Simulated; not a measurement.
A starting guess for HfGe$_{2}$:

```
CELL_PARAMETERS angstrom
      0.00000     3.30223     3.30223
      3.30223     0.00000     3.30223
      3.30223     3.30223     0.00000
ATOMIC_POSITIONS crystal
  Hf 0.00000 0.00000 0.00000
  Ge 0.25000 0.25000 0.25000
  Ge 0.75000 0.75000 0.75000
```

### Question
What pressure does plane-wave PAW PBE find here?

### Answer
-4.6 GPa.

### Question
Cell and atoms are relaxed under the start's symmetry. What changes?

### Answer
The volume shrinks by 6.6 % and the energy changes by -25 meV/atom; space group Fm-3m. Structure at the end of this first relaxation, on a coarse k-mesh:
```
CELL_PARAMETERS angstrom
      0.00000     3.22809     3.22809
      3.22809     0.00000     3.22809
      3.22809     3.22809     0.00000
ATOMIC_POSITIONS crystal
  Hf 0.00000 0.00000 0.00000
  Ge 0.25000 0.25000 0.25000
  Ge 0.75000 0.75000 0.75000
```

The cell is a constructed one: a structure type filled with these elements; neither database checked (COD, Materials Project) lists it. COD files the formula under space group No. 63, so this cell is another polymorph or a model. Its standing as an ambient phase is unchecked. The PBE relaxation kept the symmetry of its start; whether a distortion lowers the energy is not shown. The run is not spin-polarised. Spin–orbit coupling is left out wherever it is not named.

Potentials: the later of the program's two PAW sets.
